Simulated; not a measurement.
CrCuO$_{2}$ (delafossite, its rhombohedral symmetry lowered to C2/m by the collinear order set here, with Cr spins antiparallel between neighbouring rows along b), relaxed with HSE06 (plane waves, PAW): a = 5.136 Å, b = 2.993 Å, c = 5.932 Å, α = γ = 90.00°, β = 106.55°.

- gap (eV) = 3.29
- spin order, net moment (μB/atom) = antiferromagnetic; net 0.00

**Question.** The same phase is relaxed and computed with PBEsol in the same code. What are the cell and these values now?

**Answer.** a = 4.9267 Å, b = 2.9570 Å, c = 5.9513 Å, α = 90.00°, β = 105.13°, γ = 90.00°.

gap (eV): 1.16
spin order, net moment (μB/atom): antiferromagnetic; net 0.00

Spin orders computed, not proven ground states: CrCuO2, C2/m (Cu on 2a, Cr on 2d, O on 4i) with HSE06 antiferromagnetic; CrCuO2, C2/m (Cu on 2a, Cr on 2d, O on 4i) with PBEsol antiferromagnetic. All cells were relaxed under the symmetry of their starts (and spin orders); stability against distortions was not tested throughout. The cells given are the full magnetic cells, with both Cr spin directions. No Hubbard U is applied.

Potentials: the later of the program's two PAW sets.

The program is a plane-wave DFT code.
